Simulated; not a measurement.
Starting cell, YN (rock salt):

```yaml
crystal:
  lattice:
    - [0.00000, 4.90584, 4.90584]
    - [2.45292, 2.45292, 4.90584]
    - [2.45292, 2.45292, 0.00000]
  atoms:
    - { symbol: Y, position: [0.00000, 0.50000, 0.50000] }
    - { symbol: Y, position: [0.50000, 0.50000, 0.50000] }
    - { symbol: N, position: [0.00000, 0.00000, 0.00000] }
    - { symbol: N, position: [0.50000, 0.00000, 0.00000] }
```

The atoms are displaced by Q × the pattern below (from a DFPT mode at X = (0.5, 0.5, 0.0), largest move 1; Q in Å), at fixed cell. (q is in reciprocal vectors of the primitive cell; the cell shown is doubled to hold the pattern.)

```
atom      x      y       z
----  -----  -----  ------
Y1    0.000  0.000   0.096
Y2    0.000  0.000  -0.096
N3    0.000  0.000   1.000
N4    0.000  0.000  -1.000
```

The numbers are results of PBE (plane waves to 420 eV, PAW, scalar-relativistic), not measurements. k mesh 12×12×12 (Γ-centred), Fermi-Dirac smearing 0.05 eV. The energy includes the smearing's −TS. Compression counts positive. The relaxation of YN began in Pnma and ended in this group. YN is run without spin polarisation. YN was relaxed with its symmetry unable to fall. The zero of ΔE is the undisplaced structure.

```
Q (Å)   −dE/dQ from forces (eV/Å)  P (GPa)  ΔE (eV/cell)
------  -------------------------  -------  ------------
-0.180                      3.848     1.03             ?
-0.150                      3.182        ?         0.237
-0.120                      2.529     0.44         0.151
-0.090                      1.887        ?         0.085
-0.060                      1.254     0.10         0.038
-0.030                      0.625     0.02         0.009
0.000                       0.000    -0.01         0.000
0.030                      -0.625     0.02         0.009
0.060                      -1.254     0.10         0.038
0.090                      -1.887        ?         0.085
0.120                      -2.529     0.44         0.151
0.150                      -3.182        ?         0.237
0.180                      -3.848     1.03             ?
```

Q: Some entries are withheld; supply them.

A: 
- -0.180, ΔE (eV/cell): 0.342
- -0.150, P (GPa): 0.70
- -0.090, P (GPa): 0.24
- 0.090, P (GPa): 0.24
- 0.150, P (GPa): 0.70
- 0.180, ΔE (eV/cell): 0.342

(A displaced cell: forces are minus the slopes of the energy, force constants its curvatures, and phonons follow from these.)
